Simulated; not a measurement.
A run. Input:

Input:
```yaml
crystal:
  lattice:
    - [8.1299826858, 0.0, 0.0]
    - [0.0, 12.0048024075, 0.0]
    - [-2.8011239348, 0.0, 8.2036809889]
  atoms:
    - { symbol: Y, position: [0.6017023445, 0.0233964674, 0.8622825209] }
    - { symbol: Y, position: [0.3982976555, 0.9766035326, 0.1377174791] }
    - { symbol: Y, position: [0.3982976555, 0.5233964674, 0.6377174791] }
    - { symbol: Y, position: [0.6017023445, 0.4766035326, 0.3622825209] }
    - { symbol: Y, position: [0.8390003179, 0.4126173425, 0.7948889445] }
    - { symbol: Y, position: [0.1609996821, 0.5873826575, 0.2051110555] }
    - { symbol: Y, position: [0.1609996821, 0.9126173425, 0.7051110555] }
    - { symbol: Y, position: [0.8390003179, 0.0873826575, 0.2948889445] }
    - { symbol: Y, position: [0.7670634803, 0.7089829053, 0.6532234726] }
    - { symbol: Y, position: [0.2329365197, 0.2910170947, 0.3467765274] }
    - { symbol: Y, position: [0.2329365197, 0.2089829053, 0.8467765274] }
    - { symbol: Y, position: [0.7670634803, 0.7910170947, 0.1532234726] }
    - { symbol: Te, position: [0.7759469573, 0.9784828377, 0.5864672656] }
    - { symbol: Te, position: [0.2240530427, 0.0215171623, 0.4135327344] }
    - { symbol: Te, position: [0.2240530427, 0.4784828377, 0.9135327344] }
    - { symbol: Te, position: [0.7759469573, 0.5215171623, 0.0864672656] }
    - { symbol: Te, position: [0.508111485, 0.2663280332, 0.6883865512] }
    - { symbol: Te, position: [0.491888515, 0.7336719668, 0.3116134488] }
    - { symbol: Te, position: [0.491888515, 0.7663280332, 0.8116134488] }
    - { symbol: Te, position: [0.508111485, 0.2336719668, 0.1883865512] }
    - { symbol: Te, position: [0.9524424847, 0.3066280206, 0.5176225626] }
    - { symbol: Te, position: [0.0475575153, 0.6933719794, 0.4823774374] }
    - { symbol: Te, position: [0.0475575153, 0.8066280206, 0.9823774374] }
    - { symbol: Te, position: [0.9524424847, 0.1933719794, 0.0176225626] }
    - { symbol: N, position: [0.6732245111, 0.5348816864, 0.6231104151] }
    - { symbol: N, position: [0.3267754889, 0.4651183136, 0.3768895849] }
    - { symbol: N, position: [0.3267754889, 0.0348816864, 0.8768895849] }
    - { symbol: N, position: [0.6732245111, 0.9651183136, 0.1231104151] }
kpoints:
  mp_grid: { grid: [4, 3, 4] }
basis: { xc_grid: 2 }
hamiltonian:
  xc: pbe
  pseudopotentials: { kind: paw }
scf:
  occupations: { method: gaussian, width: 0.01 }
relax:
  f_tol: 0.01
  max_steps: 60
  cell: { stress_tol: 0.008 }
output: { eigenvalues: true }
```

Output (shortened):

```
Pseudopotential: Y, paw, valence charge 11
Pseudopotential: Te, paw, valence charge 16
Pseudopotential: N, paw, valence charge 5
Functional definition: PBE
Crystal: 28 atoms, lattice volume = 800.670 Å³
Basis set: ecut = 420 eV, 15665 PW (Γ), exchange–correlation on 120×162×120 points (8 copies of the dense FFT grid, shifted against one another)
Bands: 207, of which v1, the nominal top of the filled ones, is band 172 counted from 1 (171 counted from 0)
Symmetry: 4 space group operations
Space group: P21/c (ITA 14), of the structure as read, at distance tolerance 9.3e-5 Å
k-points: 20 of 48
SCF 1 converged in 8 iterations: F = -131522.303419 eV  dr2 = 9.87e-9
relax step   1: F+E_penalty+E_count = -131522.30341906 eV  Δ(F+E_penalty+E_count) = +0.000e0 eV  max|allowed force component| = 1.654e-2 eV/Å  Δτ_max = 0.0000 Å  P = -0.006 GPa  Ω = 800.670 Å³  (8 SCF iters, dr2 threshold 1.00e-7 eV, accepted)
Crystal: 28 atoms, lattice volume = 800.519 Å³
Basis set: ecut = 420 eV, 15673 PW (Γ), exchange–correlation on 120×162×120 points (8 copies of the dense FFT grid, shifted against one another)
SCF 2 converged in 7 iterations: F = -131522.303660 eV  dr2 = 1.35e-9
relax step   2: F+E_penalty+E_count = -131522.30366048 eV  Δ(F+E_penalty+E_count) = -2.414e-4 eV  max|allowed force component| = 2.263e-2 eV/Å  Δτ_max = 0.0070 Å  P = +0.006 GPa  Ω = 800.519 Å³  energy of the carried Pulay correction = +5.256e-5 eV  (7 SCF …
Crystal: 28 atoms, lattice volume = 800.556 Å³
Basis set: ecut = 420 eV, 15669 PW (Γ), exchange–correlation on 120×162×120 points (8 copies of the dense FFT grid, shifted against one another)
SCF 3 converged in 5 iterations: F = -131522.304019 eV  dr2 = 2.58e-8
relax step   3: F+E_penalty+E_count = -131522.30401885 eV  Δ(F+E_penalty+E_count) = -3.584e-4 eV  max|allowed force component| = 7.976e-3 eV/Å  Δτ_max = 0.0024 Å  P = +0.002 GPa  Ω = 800.556 Å³  energy of the carried Pulay correction = +3.959e-5 eV  (5 SCF …
Crystal: 28 atoms, lattice volume = 800.690 Å³
Basis set: ecut = 420 eV, 15677 PW (Γ), exchange–correlation on 120×162×120 points (8 copies of the dense FFT grid, shifted against one another)
SCF 4 converged in 8 iterations: F = -131522.303861 eV  dr2 = 1.24e-10
relax step   4: F+E_penalty+E_count = -131522.30386069 eV  Δ(F+E_penalty+E_count) = +1.582e-4 eV  max|allowed force component| = 1.184e-2 eV/Å  Δτ_max = 0.0110 Å  P = -0.006 GPa  Ω = 800.690 Å³  energy of the carried Pulay correction = -6.893e-6 eV  (8 SCF …
Crystal: 28 atoms, lattice volume = 800.507 Å³
SCF 5 converged in 9 iterations: F = -131522.304175 eV  dr2 = 3.35e-12
relax step   5: F+E_penalty+E_count = -131522.30417453 eV  Δ(F+E_penalty+E_count) = -1.557e-4 eV  max|allowed force component| = 2.108e-3 eV/Å  Δτ_max = 0.0054 Å  P = +0.001 GPa  Ω = 800.507 Å³  energy of the carried Pulay correction = +5.649e-5 eV  (9 SCF iters, accepted)
Crystal: 28 atoms, lattice volume = 800.507 Å³
SCF 6 converged in 6 iterations: F = -131522.304159 eV  dr2 = 1.36e-12
relax step   6: F+E_penalty+E_count = -131522.30415920 eV  Δ(F+E_penalty+E_count) = +1.534e-5 eV  max|allowed force component| = 2.112e-3 eV/Å  Δτ_max = 0.0000 Å  P = +0.001 GPa  Ω = 800.507 Å³  stress off target by 4.76e-3 GPa  SCF on the basis re-selected …
SCF converged after 6 iterations
Stability not checked: this state was not tested for a lower state beside it, because too few of the mixer's solves of this state at the end of the SCF gave a …
Free energy (F): -131522.304159 eV
Harris-Foulkes:  -131522.304159 eV  (|F-HF|=0.00e0)
Internal energy: -131522.304159 eV  (E = F + TS)
E sigma→0 (E₀):  -131522.304159 eV
Fermi energy:    9.472203 eV
--- Per-component energies (eV) ---
  E_band       = -4442.107107
  E_kinetic    = 6353.330953
  E_local      = -24159.465014  (includes V_loc(G=0)·N_el)
  E_nonlocal   = -2939.329017
  E_hartree    = 12775.642878
  E_xc         = -3825.494007
  E_vxc        = -3962.525945  (∫ρ·V_xc dr)
  E_paw        = -90367.031580  (= ΣΔE_a)
  E_vpaw       = -5285.402123  (= ΣTr[D̂ρ^β])
  E_aug_tail   = -0.001775  (compensation charges beyond the density's cutoff)
  E_ewald      = -29359.956598
  E_smearing   =  0.000000  (= −TS)
  E_closure    =  0.000000  (closes the sum)
  Σ components = -131522.304159   (vs F -131522.304159, Δ=0.00e0)
--- Forces (eV/Å), atoms counted from 1 ---
  atom   1  Y     -0.00086584     0.00013011     0.00139727
  atom   2  Y      0.00086584    -0.00013011    -0.00139727
  atom   3  Y      0.00086584     0.00013011    -0.00139727
  atom   4  Y     -0.00086584    -0.00013011     0.00139727
  atom   5  Y      0.00181794     0.00064067    -0.00008724
  atom   6  Y     -0.00181794    -0.00064067     0.00008724
  atom   7  Y     -0.00181794     0.00064067     0.00008724
  atom   8  Y      0.00181794    -0.00064067    -0.00008724
  atom   9  Y     -0.00211197    -0.00147226    -0.00075800
  atom  10  Y      0.00211197     0.00147226     0.00075800
  atom  11  Y      0.00211197    -0.00147226     0.00075800
  atom  12  Y     -0.00211197     0.00147226    -0.00075800
  atom  13  Te     0.00088355    -0.00011386    -0.00059735
  atom  14  Te    -0.00088355     0.00011386     0.00059735
  atom  15  Te    -0.00088355    -0.00011386     0.00059735
  atom  16  Te     0.00088355     0.00011386    -0.00059735
  atom  17  Te    -0.00122613     0.00016184    -0.00020222
  atom  18  Te     0.00122613    -0.00016184     0.00020222
  atom  19  Te     0.00122613     0.00016184     0.00020222
  atom  20  Te    -0.00122613    -0.00016184    -0.00020222
  atom  21  Te    -0.00122224     0.00162312     0.00056498
  atom  22  Te     0.00122224    -0.00162312    -0.00056498
  atom  23  Te     0.00122224     0.00162312    -0.00056498
  atom  24  Te    -0.00122224    -0.00162312     0.00056498
  atom  25  N     -0.00038756     0.00173265     0.00053945
  atom  26  N      0.00038756    -0.00173265    -0.00053945
  atom  27  N      0.00038756     0.00173265    -0.00053945
  atom  28  N     -0.00038756    -0.00173265     0.00053945
  max |Σ_I F_I| component: 6.51e-19 eV/Å
--- Stress (GPa, compression-positive) ---
        0.004740       0.000000       0.000360
        0.000000       0.002458       0.000000
        0.000360       0.000000      -0.003739
  P = ⅓ Tr σ = 0.0012 GPa (0.012 kbar)
--- Band table (eV; the first three rows and the last of 20) ---
  k-point 0: bands = ["-33.6799", "-33.6789", "-33.6785", "-33.6779", "-33.5744", "-33.5744", "-33.5472", "-33.5472", "-33.4534", "-33.4534", "-33.4531", "-33.4529", "-27.1107", "-27.1106", "-27.1104", "-27.1104", "-27.1005", "-27.1005", "-27.1004", …
  k-point 1: bands = ["-33.6797", "-33.6787", "-33.6787", "-33.6780", "-33.5744", "-33.5744", "-33.5472", "-33.5472", "-33.4539", "-33.4539", "-33.4525", "-33.4524", "-27.1107", "-27.1107", "-27.1104", "-27.1104", "-27.1005", "-27.1005", "-27.1004", …
  k-point 2: bands = ["-33.6792", "-33.6792", "-33.6784", "-33.6784", "-33.5744", "-33.5744", "-33.5472", "-33.5472", "-33.4542", "-33.4542", "-33.4522", "-33.4522", "-27.1107", "-27.1107", "-27.1104", "-27.1104", "-27.1005", "-27.1005", "-27.1004", …
  k-point 19: bands = ["-33.6792", "-33.6792", "-33.6784", "-33.6784", "-33.5744", "-33.5744", "-33.5472", "-33.5472", "-33.4534", "-33.4534", "-33.4530", "-33.4530", "-27.1106", "-27.1106", "-27.1105", "-27.1105", "-27.1005", "-27.1005", "-27.1004", …
--- Relaxed structure (5 steps of the walk, 4 accepted, 1 SCFs on fresh bases) ---
  F+E_penalty+E_count = -131522.30415920 eV   max|allowed force component| = 2.112e-3 eV/Å   (the final SCF, on the basis selected at the relaxed cell)
  cell:  # Å, volume = 800.5073 Å³
    - [8.132334476773382, 0.0, -0.007039484197960195]
    - [0.0, 12.016746724258846, 0.0]
    - [-2.80903752369165, 0.0, 8.193926397518815]
  atoms:
    - { symbol: Y, position: [0.600735108637036, 0.023116509925039618, 0.8616127237272074] }
    - { symbol: Y, position: [0.39926489136296406, 0.9768834900749604, 0.1383872762727928] }
    - { symbol: Y, position: [0.39926489136296417, 0.5231165099250397, 0.6383872762727929] }
    - { symbol: Y, position: [0.600735108637036, 0.4768834900749604, 0.3616127237272074] }
    - { symbol: Y, position: [0.8397169188853959, 0.4125427867991038, 0.7948548850942566] }
    - { symbol: Y, position: [0.1602830811146042, 0.5874572132008962, 0.20514511490574364] }
    - { symbol: Y, position: [0.1602830811146042, 0.9125427867991039, 0.7051451149057437] }
    - { symbol: Y, position: [0.8397169188853959, 0.08745721320089626, 0.2948548850942565] }
    - { symbol: Y, position: [0.7672091293117759, 0.7087345926353611, 0.6532385200793615] }
    - { symbol: Y, position: [0.23279087068822446, 0.29126540736463896, 0.3467614799206389] }
    - { symbol: Y, position: [0.2327908706882245, 0.20873459263536107, 0.846761479920639] }
    - { symbol: Y, position: [0.7672091293117759, 0.7912654073646389, 0.15323852007936123] }
    - { symbol: Te, position: [0.7751176486681632, 0.9782618701946596, 0.5855010184935853] }
    - { symbol: Te, position: [0.22488235133183698, 0.021738129805340446, 0.41449898150641484] }
    - { symbol: Te, position: [0.22488235133183695, 0.4782618701946595, 0.9144989815064151] }
    - { symbol: Te, position: [0.7751176486681631, 0.5217381298053405, 0.0855010184935853] }
    - { symbol: Te, position: [0.5080933301382706, 0.2665025135581213, 0.6889750428777833] }
    - { symbol: Te, position: [0.4919066698617296, 0.7334974864418787, 0.3110249571222168] }
    - { symbol: Te, position: [0.4919066698617297, 0.7665025135581214, 0.8110249571222169] }
    - { symbol: Te, position: [0.5080933301382706, 0.23349748644187876, 0.18897504287778336] }
    - { symbol: Te, position: [0.9521517785698005, 0.3066145370550654, 0.5173363998164519] }
    - { symbol: Te, position: [0.04784822143019975, 0.6933854629449346, 0.4826636001835485] }
    - { symbol: Te, position: [0.047848221430199844, 0.8066145370550655, 0.9826636001835485] }
    - { symbol: Te, position: [0.9521517785698004, 0.19338546294493458, 0.017336399816451742] }
    - { symbol: N, position: [0.6736600120626354, 0.5347762284859743, 0.6228941643494134] }
    - { symbol: N, position: [0.32633998793736474, 0.4652237715140257, 0.3771058356505869] }
    - { symbol: N, position: [0.3263399879373648, 0.034776228485974205, 0.877105835650587] }
    - { symbol: N, position: [0.6736600120626354, 0.9652237715140258, 0.12289416434941326] }
```

Cost: roughly 29 core-minutes on shared cores.

Space group P2_1/c. The workflow started from a Materials Project entry (that database holds measured and hypothetical structures alike); the Crystallography Open Database copy checked does not list it. Whether it is the stable phase at ambient conditions was not checked. Symmetry was held in the PBE relaxation; whether a distortion lowers the energy is not shown. No spin polarisation was allowed. Spin–orbit coupling is left out wherever it is not named.

Potentials: the later of the program's two PAW sets.

The program is a plane-wave DFT code.
